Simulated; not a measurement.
Q: Monolayer Hf₂F₂N (M2XT2 MXene (hcp sites)-type, P-3m1 in the vacuum cell, 5 atoms) is relaxed with the unnamed program at the PBE level (PAW). What in-plane lattice and thickness result?

A: a = 3.103 Å; 5.55 Å between the outermost nuclei.

Electronic character: metallic. Work function: 3.96 eV. Magnetic order: ferromagnetic. Net moment: 0.10 μB per atom.

The layer was typed in or built on a layer type; whether it exists free-standing was not checked. The cell was relaxed with PBE under the symmetry of its start; whether a distortion lowers the energy is not shown. The final state is ferromagnetic, which is not a proven ground state. No Hubbard U is applied. Spin–orbit coupling is left out wherever it is not named.

Potentials: the later of the program's two PAW sets.
